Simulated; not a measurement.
SiO₂:
```xyz
6
Lattice="4.1945 0.0000 0.0000 0.0000 4.1945 0.0000 0.0000 0.0000 2.6782" Properties=species:S:1:pos:R:3 pbc="T T T"
Si     2.0973     2.0973     1.3391
Si     0.0000     0.0000     0.0000
O      2.9108     2.9108     0.0000
O      1.2837     1.2837     0.0000
O      3.3810     0.8135     1.3391
O      0.8135     3.3810     1.3391
```

Cartesian axes are those of the cell as given.

Q: Give the high-frequency dielectric tensor and the Born effective charge tensors of the independent atoms from DFPT, the unnamed program at the PBEsol level (PAW).

A: 
ε∞:
```
3.43  0.00  0.00
0.00  3.43  0.00
0.00  0.00  3.60
```
Z* of atom 1 (Si), rows: field, columns: displacement, in e:
```
 3.83  -0.38   0.00
-0.38   3.83   0.00
 0.00   0.00   4.09
```
Z* of atom 3 (O), rows: field, columns: displacement, in e:
```
-1.91  -0.60   0.00
-0.60  -1.91   0.00
 0.00   0.00  -2.04
```

Space group P4_2/mnm (rutile). This is a known high-pressure phase of the composition, computed here at zero pressure and temperature. Symmetry was held in the PBEsol relaxation; whether a distortion lowers the energy is not shown.

Potentials: the earlier of the program's two PAW sets. The files were generated under PBE; for other functionals the program regenerates the frozen cores, and for LDA and PBEsol the local potential too.
